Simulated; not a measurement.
Nb2F2N:
```
CELL_PARAMETERS angstrom
      2.97190     0.00000     0.00000
     -1.48595     2.57374     0.00000
      0.00000     0.00000    38.00000
ATOMIC_POSITIONS crystal
  F  0.00000 0.00000 0.42613
  Nb 0.66667 0.33333 0.46460
  N  0.00000 0.00000 0.50000
  Nb 0.33333 0.66667 0.53540
  F  0.00000 0.00000 0.57387
```
Free-standing layer in the xy plane with vacuum along z and no interaction between images.

In-plane strain on the PBE-relaxed layer, atoms relaxed; the unnamed program at the PBE level (PAW). Strained cells keep their symmetry and size, so buckling under compression is not allowed; words on stability below refer to the unstrained layer.

```
strain x / y (%)  ΔE (meV/atom)  tension xx (N/m)  tension yy (N/m)  thickness (Å)  work function (eV)
----------------  -------------  ----------------  ----------------  -------------  ------------------
-4 / -4                    50.4            -14.22            -14.22           5.80                4.40
-2 / -2                    12.3             -6.62             -6.62           5.70                4.34
-1 / 0                      1.2             -2.45             -0.70           5.64                4.34
0 / 0                       0.0              0.00              0.00           5.61                4.34
1 / 0                (withheld)        (withheld)        (withheld)     (withheld)          (withheld)
2 / 2                (withheld)        (withheld)        (withheld)     (withheld)          (withheld)
4 / 4                      41.8             10.11             10.11           5.45                4.49
```

**Question.** What belongs in the gaps?

**Answer.** 
- 2 / 2, ΔE (meV/atom): 10.8
- 2 / 2, tension xx (N/m): 5.48
- 2 / 2, tension yy (N/m): 5.48
- 2 / 2, thickness (Å): 5.53
- 2 / 2, work function (eV): 4.40
- 1 / 0, ΔE (meV/atom): 1.1
- 1 / 0, tension xx (N/m): 2.23
- 1 / 0, tension yy (N/m): 0.58
- 1 / 0, thickness (Å): 5.59
- 1 / 0, work function (eV): 4.35

Space group P-3m1 (M2XT2 MXene (hcp sites)-type). The layer was typed in or built on a layer type; whether it exists free-standing was not checked. The PBE relaxation kept the symmetry of its start; its stability against distortions is not shown here. The workflow began spin-polarised and lost its moments. Spin–orbit coupling is left out wherever it is not named.

Potentials: the later of the program's two PAW sets.
